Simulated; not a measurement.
Input:

BeBr$_{2}$:
```cif
data_Be2Br4
_chemical_formula_sum 'Be2 Br4'
_space_group_name_H-M_alt 'P 1'
_space_group_IT_number 1
_cell_length_a 6.55613
_cell_length_b 6.55613
_cell_length_c 6.55613
_cell_angle_alpha 129.588
_cell_angle_beta 73.665
_cell_angle_gamma 130.090
loop_
_space_group_symop_operation_xyz
  'x, y, z'
loop_
_atom_site_label
_atom_site_type_symbol
_atom_site_fract_x
_atom_site_fract_y
_atom_site_fract_z
_atom_site_occupancy
Be1 Be 0.25000 0.25000 0.00000 1
Be2 Be 0.75000 0.75000 0.00000 1
Br1 Br 0.11450 0.21459 0.32910 1
Br2 Br 0.88550 0.78541 0.67090 1
Br3 Br 0.38550 0.71459 0.10009 1
Br4 Br 0.61450 0.28541 0.89991 1
```

This is the r²SCAN+D4-relaxed structure.

Problem. All from plane-wave PAW r²SCAN+D4, unless another level is named. Predict the hole effective mass.

Solution. 1.7, 2.1, 9.0 mₑ (principal values).

Problem. Next, the electron effective mass?

Solution. 0.49, 0.56, 0.68 mₑ (principal values).

Problem. Give the band gap.

Solution. 6.01 eV (indirect).

Problem. Predict the smallest direct gap on the standard path.

Solution. 6.21 eV.

Problem. Predict the formation energy from the elements (no fitted shifts).

Solution. -1.15 eV/atom.

Space group Ibam. The workflow started from a Materials Project entry (that database holds measured and hypothetical structures alike); the Crystallography Open Database files this formula in space group No. 72, but the cells were not matched. Whether it is the stable phase at ambient conditions was not checked. Symmetry was held in the r²SCAN+D4 relaxation; whether a distortion lowers the energy is not shown. The references are the lowest solids computed at this level, not always the standard phases. Spin–orbit coupling is left out wherever it is not named.

Potentials: the later of the program's two PAW sets.
